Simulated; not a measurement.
**Is this Ta₃TiSi₈ stable against decomposition?**

The calculation used DFT PBE, scalar-relativistic, plane waves, PAW. All cells share a 420 eV cutoff and Γ-centred k meshes spaced at most about 0.3 Å⁻¹ (about 0.25 or finer for metals, 2π included). No spin polarisation.

Formation energies are uncorrected and refer to the elements' standard structures at the same level.

All energies are static (0 K, no zero-point motion). The k mesh leaves some 4 meV/atom of noise in the energy of each metallic cell. These runs have no spin–orbit coupling, which can matter for Ta.

The competitors are the elements and 12 reference phases of this chemical system (from databases or known types, among them Ta2Si, Ta3Si, Ta5Si3, TaSi2, TaTi, TaTi3, Ti3Si, Ti5Si), relaxed at the same level; other known phases may be missing.

The candidate was reached from: Ti/Ta ordered on a cell of TiSi2.

```cif
data_structure
_symmetry_space_group_name_H-M 'P 1'
_symmetry_Int_Tables_number 1
_cell_length_a 4.9601
_cell_length_b 4.9601
_cell_length_c 8.3925
_cell_angle_alpha 90.000
_cell_angle_beta 90.000
_cell_angle_gamma 122.130
_cell_volume 174.85
loop_
_atom_site_label
_atom_site_type_symbol
_atom_site_fract_x
_atom_site_fract_y
_atom_site_fract_z
_atom_site_occupancy
Ti1 Ti 0.50000 0.50000 0.00000 1
Ta1 Ta 0.50000 0.00000 0.75085 1
Ta2 Ta 0.00000 0.50000 0.24915 1
Ta3 Ta 0.00000 0.00000 0.50000 1
Si1 Si 0.50000 0.00000 0.09052 1
Si2 Si 0.00000 0.50000 0.59844 1
Si3 Si 0.50000 0.00000 0.40156 1
Si4 Si 0.00000 0.50000 0.90948 1
Si5 Si 0.00000 0.00000 0.15052 1
Si6 Si 0.50000 0.50000 0.65437 1
Si7 Si 0.00000 0.00000 0.84948 1
Si8 Si 0.50000 0.50000 0.34563 1
```

**Question.** Where does it stand against these competitors?

**Answer.** Not stable. Its formation energy is -0.484 eV/atom. The lowest competing mixture at this composition is this:

```tsv
phase	space group	source	share of atoms	ΔE_f (eV/atom)
TaSi2	P6_422 (No. 181)	COD	0.7500	-0.479
TiSi2	Cmcm (No. 63)	Materials Project	0.2500	-0.566
```

The mixture lies at -0.501 eV/atom, and the candidate lies 17 meV/atom above it. The candidate matches no cell in the subsets of the Crystallography Open Database and the Materials Project at hand. Such a margin is small enough for a metastable phase. Whether it is a true minimum wasn't tested by phonons. It holds Si–Si bonds in all directions (shortest 2.52 Å).
